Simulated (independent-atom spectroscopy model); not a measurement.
Microprobe k-ratios of Ba₃In₂Br₂O₅

Material: Ba₃In₂Br₂O₅, density 6.256 g/cm³ (from a cell in the Crystallography Open Database). Simulated microprobe data: single-scattering Monte Carlo (8000 tracks, Dirac elastic cross sections, Joy-Luo stopping), k-ratios against notional pure-element standards, absorption on the way out, no fluorescence or Coster-Kronig feeding. H to Be give no line. Absorption of lines under 1 keV comes from tables that are poor there, so their k-ratios are uncertain by tens of per cent; lines near an edge of the matrix are ill-defined too.

Beam 10 keV at normal incidence, take-off angle 52.5°.

```tsv
line	mass share (%)	k-ratio	k / mass fraction	escaping fraction	mean depth (nm)
Ba Lα	46.7	0.414	0.89	0.96	110
In Lα	26.0	0.247	0.95	0.94	120
Br Lα	18.1	0.147	0.81	0.70	150
O Kα	9.1	0.0633	0.70	0.42	160
```

Run: 0.44 s of CPU time on 1 thread of Intel(R) Xeon(R) Processor @ 2.60GHz (shared host), peak memory 0.87 GiB. The time includes the standards where they had not yet been cached.
